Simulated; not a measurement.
Phonons of La in a relaxed hypothetical hcp structure (the metal is double hcp at room temperature) by density-functional perturbation theory (low response-accuracy setting, no LO–TO term) at Γ and zone-boundary points with q components 0 or ½ of the primitive reciprocal vectors. The numbers are results of PBE (plane waves to 420 eV, PAW, scalar-relativistic), not measurements. Γ-centred k-mesh 14×14×8, Fermi–Dirac smearing 0.05 eV. The values are rounded to 5 cm⁻¹; in metals and narrow-gap cells they move by 10 % and more with mesh and smearing.

```
CELL_PARAMETERS angstrom
      3.76882     0.00000     0.00000
     -1.88441     3.26389     0.00000
      0.00000     0.00000     6.11814
ATOMIC_POSITIONS crystal
  La 0.33333 0.66667 0.25000
  La 0.66667 0.33333 0.75000
```

Space group P6₃/mmc (No. 194), AFLOW prototype A_hP2_194_c (A3, as in Mg).

```csv
q,wavenumbers (cm⁻¹; i marks imaginary)
Γ,"0 (×3), 30 (×2), 70"
"M (½, 0, 0)","15, 30, 50, 65, 75 (×2)"
"A (0, 0, ½)","25 (×4), 70 (×2)"
"L (½, 0, ½)","40 (×2), 45 (×2), 80 (×2)"
```

No instability shows at these points (nothing beyond 15i cm⁻¹, the threshold used here). Other wavevectors were not sampled, so this does not prove stability.

The run was not spin-polarised.
